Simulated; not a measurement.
Input:

SnO2:
```yaml
crystal:
  lattice:
    - [4.75474, 0.00000, 0.00000]
    - [0.00000, 4.75474, 0.00000]
    - [0.00000, 0.00000, 3.18807]
  atoms:
    - { symbol: Sn, position: [0.50000, 0.50000, 0.50000] }
    - { symbol: Sn, position: [0.00000, 0.00000, 0.00000] }
    - { symbol: O, position: [0.19386, 0.80614, 0.50000] }
    - { symbol: O, position: [0.80614, 0.19386, 0.50000] }
    - { symbol: O, position: [0.69386, 0.69386, 0.00000] }
    - { symbol: O, position: [0.30614, 0.30614, 0.00000] }
```

This is the HSE06-relaxed structure.

All from HSE06 (plane waves, PAW), unless another level is named. Estimate the gap with spin–orbit coupling.

2.94 eV (at the special points and the edges found without it).

Next, the band gap?

2.93 eV (direct).

Predict the valence-band maximum.

at Γ.

Space group P4_2/mnm (rutile). The HSE06 relaxation kept the symmetry of its start. The hybrid was solved on a coarse mesh, the path and, where they were found, the r²SCAN edge points; its band edges are the extreme levels among these. Scalar-relativistic: spin–orbit coupling is off unless named, which matters more the heavier the elements. The run with it used a coarser k-mesh (4×4×5 against 5×5×6), so the 0.01 eV between the two gaps can't be read as a spin–orbit effect.

Potentials: the earlier of the program's two PAW sets. The files were generated under PBE; for other functionals the program regenerates the frozen cores, and for LDA and PBEsol the local potential too.
